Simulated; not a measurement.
A relaxed structure of WC. All values below come from PBE (plane waves to 420 eV, PAW, scalar-relativistic).

```xyz
2
Lattice="0.0000 2.1900 2.1900 2.1900 0.0000 2.1900 2.1900 2.1900 0.0000" Properties=species:S:1:pos:R:3 pbc="T T T"
C      0.0000     0.0000     0.0000
W      2.1900     2.1900     2.1900
```

Q: Determine the symmetry and give the standard cell with its independent sites.

A: Space group Fm-3m (No. 225); a = 4.380 Å, b = 4.380 Å, c = 4.380 Å, α = 90.00°, β = 90.00°, γ = 90.00°

| atom | site | symmetry | x | y | z |
|---|---|---|---|---|---|
| C | 4a | m-3m | 0.0000 | 0.0000 | 0.0000 |
| W | 4b | m-3m | 0.5000 | 0.5000 | 0.5000 |

This is the rock salt type.

Q: Give the shortest distances between elements (the closest pairs, up to four, under 3.6 Å).

A: C–W 2.19 Å; W–W 3.10 Å; C–C 3.10 Å.

```json
{
 "volume_per_atom": "10.50 Å³",
 "band_gap": "no gap (metallic)",
 "Density of states at the Fermi level": "about 0.36 states/eV/atom (0.05 eV Fermi–Dirac broadening, 18×18×18 k-mesh)"
}
```

No spin polarisation in the result.

The run could not lose the symmetry of its start.

All atoms sit on sites fixed by symmetry, so only the cell could relax.

The first start was generated by placing the elements on the sites of a structure type. Materials Project lists a structure of WC in the same space group, Fm-3m (No. 225); the sites were not compared with it, nor with measured phases. Known forms of WC include space group No. 187.
